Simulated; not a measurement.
Given:

BaGaSiH:
```cif
data_HBaGaSi
_chemical_formula_sum 'Ba1 Ga1 Si1 H1'
_space_group_name_H-M_alt 'P 1'
_space_group_IT_number 1
_cell_length_a 4.21031
_cell_length_b 4.21031
_cell_length_c 5.03273
_cell_angle_alpha 90.000
_cell_angle_beta 90.000
_cell_angle_gamma 120.000
loop_
_space_group_symop_operation_xyz
  'x, y, z'
loop_
_atom_site_label
_atom_site_type_symbol
_atom_site_fract_x
_atom_site_fract_y
_atom_site_fract_z
_atom_site_occupancy
Ba1 Ba 0.00000 0.00000 0.99879 1
Ga1 Ga 0.66667 0.33333 0.53741 1
Si1 Si 0.33333 0.66667 0.45700 1
H1 H 0.66667 0.33333 0.88050 1
```

This is the LDA-relaxed structure.

Task: All from LDA in a plane-wave PAW code, unless another level is named. Predict the Born charges (a third of the trace).

Result: Ba +1.93, Ga +1.84, Si -2.28, H -1.48 e.

Task: Give the static dielectric constant ε0 (ions relaxed, cell fixed).

Result: 22.4 (xx = yy), 21.5 (zz).

Task: Predict the electronic dielectric constant ε∞ (DFPT).

Result: 18.9 (xx = yy), 14.7 (zz).

Space group P3m1. The workflow started from a Materials Project entry (that database holds measured and hypothetical structures alike); the Crystallography Open Database files this formula in space group No. 156, but the cells were not matched. Whether it is the stable phase at ambient conditions was not checked. Symmetry was held in the LDA relaxation; phonons on a q-mesh show no instability. Spin–orbit coupling is left out wherever it is not named.

Potentials: the later of the program's two PAW sets.
